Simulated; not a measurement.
Input, command and steps of a relaxation.

```yaml
crystal:
  lattice:
    - [3.1358302748, 0.0, 0.0]
    - [0.0, 3.1358302748, 0.0]
    - [0.0, 0.0, 7.9152662935]
  atoms:
    - { symbol: Ga, position: [0.5, 0.0, 0.9151680893] }
    - { symbol: Ga, position: [0.0, 0.5, 0.0848319107] }
    - { symbol: Si, position: [0.0, 0.5, 0.41528077] }
    - { symbol: Si, position: [0.5, 0.0, 0.58471923] }
    - { symbol: Re, position: [0.0, 0.5, 0.7311292667] }
    - { symbol: Re, position: [0.5, 0.0, 0.2688707333] }
basis:
  ecutwfc: 420
kpoints:
  mp_grid: { grid: [12, 12, 6] }
hamiltonian:
  xc: pbesol
scf:
  occupations: { method: gaussian, width: 0.01 }
output:
  forces: true
  stress: true
  eigenvalues: true
relax:
  adjacent_minimum: "off"
  f_tol: 0.008
  max_steps: 50
  cell: { stress_tol: 0.08, p_target: 10.0 }
```

```bash
dft run input.yaml --threads 1 --pin off --max-ram 2560MiB --backend cpu --events-out ev --progress --plain --runs-dir out
```

These are results of an electronic-structure code, DFT PBEsol, scalar-relativistic, plane waves, PAW, not measurements.

Of 4 frames 3 are shown, positions in Å and forces in eV/Å; the SCF threshold varies from step to step. Steps run on the plane waves of an earlier cell, with a Pulay correction in the pressure. The basis is chosen afresh for the last frame, the zero of the energies, and at times for earlier ones too; energy and pressure can step there, also at an unchanged geometry. Where two frames share a geometry here, they differ by under 2 meV/atom and 0.3 GPa. The relaxation lowers the enthalpy F + PV at the target pressure, so the free energy itself can rise.

```xyz
6
Lattice="3.1358 0.0000 0.0000 0.0000 3.1358 0.0000 0.0000 0.0000 7.9153" Properties=species:S:1:pos:R:3:forces:R:3 pbc="T T T" step=1 free_energy_over_end_meV_per_atom=0.82 pressure_GPa=10.37
Ga    1.5679    0.0000    7.2438    0.0000    0.0000    0.0614
Ga    0.0000    1.5679    0.6715    0.0000    0.0000   -0.0614
Si    0.0000    1.5679    3.2871    0.0000    0.0000    0.0587
Si    1.5679    0.0000    4.6282    0.0000    0.0000   -0.0587
Re    0.0000    1.5679    5.7871    0.0000    0.0000    0.1247
Re    1.5679    0.0000    2.1282    0.0000    0.0000   -0.1247
6
Lattice="3.1358 0.0000 0.0000 0.0000 3.1358 0.0000 0.0000 0.0000 7.9212" Properties=species:S:1:pos:R:3:forces:R:3 pbc="T T T" step=2 free_energy_over_end_meV_per_atom=0.10 pressure_GPa=9.93
Ga    1.5679    0.0000    7.2530    0.0000    0.0000    0.0093
Ga    0.0000    1.5679    0.6682    0.0000    0.0000   -0.0093
Si    0.0000    1.5679    3.2912    0.0000    0.0000   -0.0219
Si    1.5679    0.0000    4.6300    0.0000    0.0000    0.0219
Re    0.0000    1.5679    5.7983    0.0000    0.0000   -0.0598
Re    1.5679    0.0000    2.1229    0.0000    0.0000    0.0598
6
Lattice="3.1366 0.0000 0.0000 0.0000 3.1366 0.0000 0.0000 0.0000 7.9178" Properties=species:S:1:pos:R:3:forces:R:3 pbc="T T T" step=4 free_energy_over_end_meV_per_atom=0.00 pressure_GPa=9.97
Ga    1.5683    0.0000    7.2501    0.0000    0.0000    0.0039
Ga    0.0000    1.5683    0.6676    0.0000    0.0000   -0.0039
Si    0.0000    1.5683    3.2891    0.0000    0.0000   -0.0010
Si    1.5683    0.0000    4.6287    0.0000    0.0000    0.0010
Re    0.0000    1.5683    5.7939    0.0000    0.0000   -0.0015
Re    1.5683    0.0000    2.1239    0.0000    0.0000    0.0015
```

Time: 83 s on 1 thread of Intel(R) Xeon(R) Platinum 8175M CPU @ 2.50GHz (Skylake/Cascade Lake) (shared host), peak memory 0.61 GiB.

Spin–orbit coupling is left out, which can shift energies with elements as heavy as these.